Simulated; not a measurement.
Unnamed-code input:

Unnamed-code input:
```yaml
crystal:
  lattice:
    - [3.6209465825, 0.0, 0.0]
    - [0.0, 3.6209465825, 0.0]
    - [0.0, 0.0, 5.2831297652]
  atoms:
    - { symbol: Zr, position: [0.0, 0.0, 0.0] }
    - { symbol: Zr, position: [0.5, 0.5, 0.5] }
    - { symbol: O, position: [0.0, 0.5, 0.1928043695] }
    - { symbol: O, position: [0.0, 0.5, 0.6928043695] }
    - { symbol: O, position: [0.5, 0.0, 0.3071956305] }
    - { symbol: O, position: [0.5, 0.0, 0.8071956305] }
kpoints:
  mp_grid: { grid: [8, 8, 5] }
  band_path:
    path:
      - [[0.0, 0.0, 0.0], [0.0, 0.5, 0.0], [0.5, 0.5, 0.0], [0.0, 0.0, 0.0], [0.0, 0.0, 0.5], [0.0, 0.5, 0.5], [0.5, 0.5, 0.5], [0.0, 0.0, 0.5]]  # Γ-X-M-Γ-Z-R-A-Z
      - [[0.0, 0.5, 0.0], [0.0, 0.5, 0.5]]  # X-R
      - [[0.5, 0.5, 0.0], [0.5, 0.5, 0.5]]  # M-A
      - [VBM, CBM]
    npoints: 12
basis: { xc_grid: 2 }
hamiltonian:
  xc: pbe
  pseudopotentials: { kind: paw }
scf:
  n_extra_bands: 12
  convergence: { dr2_threshold: 0.0000000001 }
  occupations: { method: fixed }
checkpoint: { write: static.run }
output:
  forces: true
  stress: true
  eigenvalues: true
  cutoff_correction: 700 eV
  dos:
    e_range: [-15.0, 12.0]
    de: 0.05
    nscf_kmesh: { grid: [12, 12, 8] }
    projected: { site_lists: { cell: [O, Zr] } }
```

Output (shortened):

```
Pseudopotentials: kind: paw
Pseudopotential: Zr, paw, valence charge 12
Pseudopotential: O, paw, valence charge 6
Functional definition: PBE
Crystal: 6 atoms, lattice volume = 69.268 Å³
Basis set: ecut = 420 eV, 1345 PW (Γ), exchange–correlation on 50×50×72 points (8 copies of the dense FFT grid, shifted against one another)
Bands: 36, of which v1, the nominal top of the filled ones, is band 24 counted from 1 (23 counted from 0)
Symmetry: 16 space group operations
Space group: P42/nmc (ITA 137), of the structure as read, at distance tolerance 4.1e-5 Å
k-points: 45 of 320
Initial wavefunctions: pseudopotential atomic-orbital guess
Eigensolver: davidson
Functional: x = pbe(κ = 0.804, μ = 0.2195149727645171), c = pbe(β = 0.06672455060314922)
SCF iter   1: F=—  HF=-10647.846877 eV  |F-HF|=—  |Δ(HF+E_count)|=         —  Δρ=3.10e-3  dr2=1.53e-3  ethr=1.77e-3  ⟨swp⟩=4.0  Hψ=5766  notcnv=0  defer=357
all-band conjugate gradients solve this SCF's bands
preconditioner: auto → Resta (q_TF=auto, 2.567 Å⁻¹)
SCF iter   2: F=—  HF=-10647.846864 eV  |F-HF|=—  |Δ(HF+E_count)|=   1.30e-5  Δρ=1.59e-3  dr2=4.23e-4  ethr=3.19e-6  ⟨swp⟩=2.0  Hψ=3150  notcnv=0  defer=450
SCF iter   3: F=—  HF=-10647.847153 eV  |F-HF|=—  |Δ(HF+E_count)|=   2.89e-4  Δρ=4.16e-4  dr2=8.21e-5  ethr=8.81e-7  ⟨swp⟩=2.0  Hψ=2133  notcnv=0  defer=450
SCF iter   4: F=—  HF=-10647.847022 eV  |F-HF|=—  |Δ(HF+E_count)|=   1.32e-4  Δρ=8.84e-5  dr2=3.31e-6  ethr=1.71e-7  ⟨swp⟩=2.0  Hψ=1975  notcnv=0  defer=306
SCF iter   5: F=—  HF=-10647.847026 eV  |F-HF|=—  |Δ(HF+E_count)|=   4.53e-6  Δρ=1.97e-5  dr2=1.75e-7  ethr=6.90e-9  ⟨swp⟩=2.3  Hψ=2079  notcnv=0  defer=305
SCF iter   6: F=—  HF=-10647.847026 eV  |F-HF|=—  |Δ(HF+E_count)|=   1.51e-7  Δρ=6.69e-6  dr2=2.39e-8  ethr=3.65e-10  ⟨swp⟩=2.4  Hψ=2219  notcnv=0  defer=305
SCF iter   7: F=—  HF=-10647.847026 eV  |F-HF|=—  |Δ(HF+E_count)|=   3.06e-8  Δρ=9.44e-7  dr2=5.46e-10  ethr=4.97e-11  ⟨swp⟩=2.0  Hψ=1905  notcnv=0  defer=305
SCF iter   8: F=-10647.847026 eV  HF=-10647.847026 eV  |F-HF|=4.00e-11  |Δ(HF+E_count)|=   1.19e-9  Δρ=3.34e-7  dr2=2.20e-11  ethr=1.00e-12  ⟨swp⟩=10.3  Hψ=7945  notcnv=0
SCF 1 converged in 8 iterations: F = -10647.847026 eV  dr2 = 2.20e-11
NSCF: frozen V_eff on 40 k-points
NSCF: frozen V_eff on 40 k-points
NSCF: frozen V_eff on 40 k-points
NSCF: frozen V_eff on 40 k-points
NSCF: frozen V_eff on 19 k-points
NSCF: frozen V_eff on 10 k-points
NSCF: frozen V_eff on 21 k-points
NSCF: frozen V_eff on 10 k-points
NSCF: frozen V_eff on 22 k-points
NSCF: frozen V_eff on 7 k-points
NSCF: frozen V_eff on 11 k-points
NSCF: frozen V_eff on 5 k-points
NSCF: frozen V_eff on 17 k-points
NSCF: frozen V_eff on 3 k-points
NSCF: frozen V_eff on 124 k-points
NSCF: frozen V_eff on 140 k-points
SCF converged after 8 iterations
Free energy (F): -10647.847026 eV
Harris-Foulkes:  -10647.847026 eV  (|F-HF|=4.00e-11)
Internal energy: -10647.847026 eV  (E = F + TS)
E sigma→0 (E₀):  -10647.847026 eV
Estimated correction to a cutoff of 700 eV: -0.026061 eV
Fermi energy:    10.726343 eV
--- Per-component energies (eV) ---
  E_band       = -162.818340
  E_kinetic    = 1372.356093
  E_local      = -2392.156193  (includes V_loc(G=0)·N_el)
  E_nonlocal   = 343.010370
  E_hartree    = 789.075243
  E_xc         = -622.935665
  E_vxc        = -764.289479  (∫ρ·V_xc dr)
  E_paw        = -6537.663584  (= ΣΔE_a)
  E_vpaw       = -299.899732  (= ΣTr[D̂ρ^β])
  E_aug_tail   = 0.010040  (compensation charges beyond the density's cutoff)
  E_ewald      = -3599.543332
  E_smearing   =  0.000000  (= −TS)
  E_closure    = 0.000000  (closes the sum)
  Σ components = -10647.847026   (vs F -10647.847026, Δ=0.00e0)
  [band-id]    e_kinetic+e_local+e_nonlocal+2·e_hartree+e_vxc+e_vpaw+e_augmentation_tail = -162.818413   (vs E_band -162.818340, Δ=-7.36e-5)
--- Forces (eV/Å), atoms counted from 1 ---
  atom   1  Zr     0.00000000     0.00000000     0.00000000
  atom   2  Zr     0.00000000     0.00000000     0.00000000
  atom   3  O      0.00000000     0.00000000    -0.00138218
  atom   4  O      0.00000000     0.00000000    -0.00138218
  atom   5  O      0.00000000     0.00000000     0.00138218
  atom   6  O      0.00000000     0.00000000     0.00138218
  max |Σ_I F_I| component: 1.39e-17 eV/Å
--- Stress (GPa, compression-positive) ---
        0.003904       0.000000       0.000000
        0.000000       0.003904       0.000000
        0.000000       0.000000      -0.026550
  P = ⅓ Tr σ = -0.0062 GPa (-0.062 kbar)
  The stress holds the Pulay correction. Without it, at fixed plane waves, as pw.x and ABINIT print it: P = -0.7335 GPa
  The stress includes an estimate of the error left by incomplete SCF convergence (largest component 0.0000 GPa).
--- Band table (eV; the first three rows and the last of 45) ---
  k-point 0: bands = ["-36.7444", "-36.6993", "-15.2373", "-14.7510", "-14.7510", "-14.6677", "-14.6216", "-14.6216", "-6.6855", "-5.5162", "-4.9904", "-4.6859", "6.0675", "6.2432", "6.4374", "6.4374", "8.4156", "8.4156", "9.3892", "9.3892", "9.8751", "10.5610", "10.6315", "10.6315", "14.7650", "15.2878", "15.8819", "16.1499", "17.2492", "17.4626", "18.6066", "18.6066", "20.0936", "20.0936", "20.5527", "24.0552"]
  k-point 1: bands = ["-36.7401", "-36.7036", "-15.1885", "-14.7389", "-14.7389", "-14.7287", "-14.6340", "-14.6340", "-6.5343", "-5.4429", "-5.1754", "-4.7651", "6.3439", "6.5432", "6.5432", "6.5963", "8.0075", "8.0075", "9.3748", "9.7238", "9.7238", "10.0041", "10.6566", "10.6566", "14.8569", "15.4388", "15.7568", "16.1168", "17.6698", "18.0266", "18.6638", "18.6638", "19.8756", "19.8756", "20.3519", "21.9100"]
  k-point 2: bands = ["-36.7288", "-36.7149", "-15.0559", "-14.8808", "-14.7070", "-14.7070", "-14.6663", "-14.6663", "-6.1337", "-5.6204", "-5.2436", "-4.9828", "6.8433", "6.8433", "7.1380", "7.4083", "7.4083", "7.5284", "8.2680", "8.7888", "10.0754", "10.0754", "10.6981", "10.6981", "15.1098", "15.4513", "15.7830", "16.0488", "18.5928", "18.8620", "18.8620", "19.1104", "19.4244", "19.4244", "19.6694", "20.2580"]
  k-point 44: bands = ["-36.6910", "-36.6910", "-15.1586", "-15.1586", "-15.0316", "-15.0316", "-14.7789", "-14.7789", "-5.0889", "-5.0889", "-4.9173", "-4.9173", "6.4015", "6.4015", "7.2240", "7.2240", "8.7280", "8.7280", "9.2367", "9.2367", "9.2696", "9.2696", "10.5847", "10.5847", "15.8101", "15.8101", "16.4102", "16.4102", "16.9224", "16.9224", "17.0434", "17.0434", "18.8157", "18.8157", "23.7674", "23.7674"]
  band table: 36 of 36 bands, residual norms ≤ 1.0e-3 eV
```

Cost: around 30 core-seconds (rough) on shared cores.

Space group P4_2/nmc. This is a known high-temperature phase of the composition, computed here at zero pressure and temperature. Symmetry was held in the PBE relaxation; its stability against distortions is not shown here. The run is not spin-polarised. Spin–orbit coupling is left out wherever it is not named.

Potentials: the later of the program's two PAW sets.

The unnamed code is a plane-wave DFT program.
